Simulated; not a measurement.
## Structures of Ca$_{2}$Hf: which is lowest?

Plane-wave DFT with scalar-relativistic PAW potentials, cutoff 420 eV, Γ-centred meshes chosen by cell and gap, Gaussian smearing with energies taken to zero width. Every cell was relaxed (cell and atoms) in a run of its own, within the symmetry of its start. Functional: PBE.

Relaxed structures (starts from databases or built by putting these elements on another compound's sites):
A. P6_3/mmc, 6 atoms in the computed cell, a = 3.463 Å, c = 18.043 Å; sites (symmetry × multiplicity) Ca 3m. × 4, Hf -6m2 × 2; start: built
B. P6/mmm, 3 atoms in the computed cell, a = 5.742 Å, c = 3.211 Å; sites (symmetry × multiplicity) Hf 6/mmm × 1, Ca -6m2 × 2; start: built

Q: Rank them by energy. Could pressure change the order?

A:
```csv
structure,group,E − E(lowest) (meV/atom),V (Å³/atom),gap on mesh (eV)
A,P6_3/mmc,0.0,31.24,0.00
B,P6/mmm,164,30.56,0.00
```

A is lowest, 164 meV/atom under B. The two lowest differ in volume by under 3 %, too little for a first-order estimate of what pressure does to that pair (other pairs aren't weighed here); with rigid cells even 3 % in favour of the higher one would need about 28 GPa. Other structures may lie lower than all of these, and vibrations aren't counted.

Spin-orbit coupling is left out, which matters for the bands of heavy elements.

Run times: of two timed runs behind this (PBE cell relaxation; inputs of 3 to 6 atoms), the shorter needed 23 s of wall time and the longer 2.1 min, on one thread of Intel Xeon Platinum 8259CL (Skylake/Cascade Lake), where recorded. Some hosts were shared, so the times are rough. The program was a development build.
